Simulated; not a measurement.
## A decomposition energy, worked out: Li3GaC

The calculation used an electronic-structure code, DFT PBE, scalar-relativistic, plane waves, PAW. All cells share a 420 eV cutoff and Γ-centred k meshes spaced at most about 0.3 Å⁻¹ (about 0.25 or finer for metals, 2π included). No spin polarisation.

The zero of energy is the elements' standard structures at the same level; no fitted shifts are applied.

Temperature and zero-point effects are left out. In LiC6 P6/mmm an odd number of electrons in the primitive cell allows no gap without spin; a larger cell or a magnetic state could open one. The reference form of C is held partly by dispersion forces, which this level lacks.

A trial structure of Li3GaC (reached from: antiperovskite family, tilts a0a0c+, changed on relaxing; relaxed: space group Pm-3m (No. 221), a = 4.092 Å) has a formation energy of 0.369 eV/atom. At its composition the lowest mixture among the elements and 11 reference phases computed alike (others may be missing) consists of these:

```json
{"phase": "Li (solid)", "source": "element", "ΔE_f (eV/atom)": "-0.004"}
{"phase": "LiC6 (P6/mmm)", "source": "Materials Project", "ΔE_f (eV/atom)": "-0.009"}
{"phase": "Li2Ga (Cmcm)", "source": "COD", "ΔE_f (eV/atom)": "-0.304"}
```

The lowest database cell of Li (-0.004) lies slightly below the reference, hence the non-zero entry.

**Question.** Write the balanced decomposition and find its energy per atom, per formula unit and per mole of formula units.

**Answer.** Balancing Li, Ga and C gives 6 Li3GaC → 5 Li + LiC6 + 6 Li2Ga. The left side holds 30 atoms, and the products take 5/30 (Li), 7/30 (LiC6) and 18/30 (Li2Ga) of them. The mixture therefore lies at 5/30 × (-0.004) + 7/30 × (-0.009) + 18/30 × (-0.304) = -0.185 eV/atom. The reaction energy is -0.185 − (0.369) = -0.554 eV/atom. Times 5 atoms that is -2.770 eV per Li3GaC, and times 96.485 it is -267 kJ per mole of Li3GaC. Decomposition is downhill, so the trial structure is unstable against this mixture.
